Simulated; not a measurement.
A starting guess for SiGe:

```
CELL_PARAMETERS angstrom
      3.61375     0.00000     0.00000
      0.00000     3.61375     0.00000
      0.00000     0.00000     6.36312
ATOMIC_POSITIONS crystal
  Ge 0.00000 0.50000 0.00000
  Ge 0.50000 0.00000 0.50000
  Si 0.00000 0.00000 0.25000
  Si 0.00000 0.00000 0.75000
```

Problem. What pressure does PBE in a plane-wave PAW code find here?

Solution. 4.1 GPa.

Problem. Cell and atoms are relaxed under the start's symmetry. What changes?

Solution. The volume grows by 5.2 % and the energy changes by -23 meV/atom; space group P4_2/mmc. Structure at the end of this first relaxation, on a coarse k-mesh:
```
CELL_PARAMETERS angstrom
      3.62585     0.00000     0.00000
      0.00000     3.62585     0.00000
      0.00000     0.00000     6.65149
ATOMIC_POSITIONS crystal
  Ge 0.00000 0.50000 0.00000
  Ge 0.50000 0.00000 0.50000
  Si 0.00000 0.00000 0.25000
  Si 0.00000 0.00000 0.75000
```

A made-up cell: these elements were put on the sites of a structure type; neither database checked (COD, Materials Project) lists it. Its standing as an ambient phase is unchecked. Symmetry was held in the PBE relaxation; its stability against distortions is not shown here.

Potentials: the later of the program's two PAW sets.
